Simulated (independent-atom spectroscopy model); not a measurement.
Ti₅Si₃: microprobe k-ratios

Material: Ti₅Si₃, density 4.316 g/cm³ (from a cell in the Crystallography Open Database). Simulated microprobe data: single-scattering Monte Carlo (8000 tracks, Dirac elastic cross sections, Joy-Luo stopping), k-ratios against notional pure-element standards, absorption on the way out, no fluorescence or Coster-Kronig feeding. H to Be give no line.

Input settings:

```yaml
task: "epma"
elements: ["Ti", "Si"]
counts: [5, 3]
density: 4.316   # g/cm^3
beam_energy: 20.0   # keV
take_off_angle: 40   # deg
```

Beam 20 keV at normal incidence, take-off angle 40°.

```tsv
line	mass share (%)	k-ratio	k / mass fraction	escaping fraction	mean depth (nm)
Ti Kα	74.0	0.699	0.94	0.94	610
Si Kα	26.0	0.203	0.78	0.62	690
```

Run: 0.86 s of CPU time on 1 thread of Intel(R) Xeon(R) Processor @ 2.60GHz (shared host), peak memory 0.87 GiB. The time includes the standards where they had not yet been cached.
